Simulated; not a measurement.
The relaxed structure here is a generated cell of Ir: the first start was made by placing the elements on the sites of a structure type, and the end was not matched to a known phase here, so it may be hypothetical. Known forms of Ir include space group No. 225.

The end point of a relaxation of Ir. Calculation: PBE (plane waves to 420 eV, PAW, scalar-relativistic).

```cif
data_Ir6
_chemical_formula_sum 'Ir6'
_space_group_name_H-M_alt 'P 1'
_space_group_IT_number 1
_cell_length_a 5.03492
_cell_length_b 5.03492
_cell_length_c 5.03492
_cell_angle_alpha 122.301
_cell_angle_beta 90.557
_cell_angle_gamma 117.124
loop_
_space_group_symop_operation_xyz
  'x, y, z'
loop_
_atom_site_label
_atom_site_type_symbol
_atom_site_fract_x
_atom_site_fract_y
_atom_site_fract_z
_atom_site_occupancy
Ir1 Ir 0.75000 0.75000 0.00000 1
Ir2 Ir 0.25000 0.25000 0.00000 1
Ir3 Ir 0.17395 0.41020 0.58414 1
Ir4 Ir 0.67395 0.08980 0.76375 1
Ir5 Ir 0.32605 0.91020 0.23625 1
Ir6 Ir 0.82605 0.58980 0.41586 1
```

Question: Determine the symmetry and give the standard cell with its independent sites.

Answer: Space group Ibam (No. 72); a = 4.8588 Å, b = 7.0858 Å, c = 5.2522 Å, α = β = γ = 90.00°

```tsv
atom	site	symmetry	x	y	z
Ir	4a	222	0.0000	0.0000	0.2500
Ir	8j	..m	0.4102	0.1739	0.0000
```

Question: Give the shortest distances between elements (the closest pairs, up to four, under 3.6 Å).

Answer: Ir–Ir 2.61 Å.

```json
{
  "volume_per_atom": "15.07 Å³",
  "band_gap": "no gap (metallic)",
  "Density of states at the Fermi level": "about 0.94 states/eV/atom (0.05 eV Fermi–Dirac broadening, 13×13×13 k-mesh)"
}
```

No spin polarisation in the result.

The run could not lose the symmetry of its start: the end is stationary, and may be a saddle point rather than a minimum.

It was reached from a disturbed copy of a P6/mmm (No. 191) cell, against which it lies -0.10 eV/atom.
